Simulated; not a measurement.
Nb (bcc, W type)

```
Nb
1.0
   -3.24824     3.24824     3.24824
    1.62412    -1.62412     1.62412
    1.62412     1.62412    -1.62412
Nb
2
Direct
  0.00000   0.00000   0.00000
  0.50000   0.00000   0.00000
```

A phonon eigenvector at N = (0.5, 0.0, 0.0) is frozen into this cell: atom i moves by Q times the vector below, so Q is the largest atomic displacement, in Å. The cell is held. (q is in reciprocal vectors of the primitive cell; the cell shown is doubled to hold the pattern.)

```csv
atom,x,y,z
Nb1,1.000,0.000,0.000
Nb2,-1.000,0.000,0.000
```

Calculation: LDA (plane waves to 420 eV, PAW, scalar-relativistic). k mesh 19×19×19 (Γ-centred), Fermi-Dirac smearing 0.05 eV. The energy includes the smearing's −TS. With partly filled bands, energies and forces of such displacements shift with the k mesh and the smearing. Nb is run without spin polarisation. Nb was relaxed with its symmetry unable to fall. The relaxation of Nb began in P-1 and ended in this group. ΔE is measured from the undisplaced structure. The last digit holds for this mesh only.

| Q (Å) | ΔE (meV/cell) |
|---|---|
| -0.2800 | withheld |
| -0.2333 | 383.2 |
| -0.1867 | 268.8 |
| -0.1400 | 164.8 |
| -0.0933 | 79.4 |
| -0.0467 | 21.0 |
| 0.0000 | 0.0 |
| 0.0467 | 21.0 |
| 0.0933 | 79.4 |
| 0.1400 | 164.8 |
| 0.1867 | 268.8 |
| 0.2333 | 383.2 |
| 0.2800 | withheld |

**Question.** Fit an even polynomial form (powers 2, 4, 6) to the given rows and predict ΔE at Q = -0.2800.

**Answer.** Least squares on the 11 given rows: ΔE = (9648)·Q² + (-69750)·Q⁴ + (401400)·Q⁶, in meV/cell with Q in Å; root-mean-square residual 0.33 meV/cell. At -0.2800 the fit gives 521.1 meV/cell; the calculation gives 504.3 meV/cell, so the extrapolation is off by 16.8 (+3.3 %). The quadratic term alone would give 756.4 meV/cell.

(For displaced atoms, the force is minus the slope of the energy, and its curvature is a force constant, which sets phonon frequencies.)
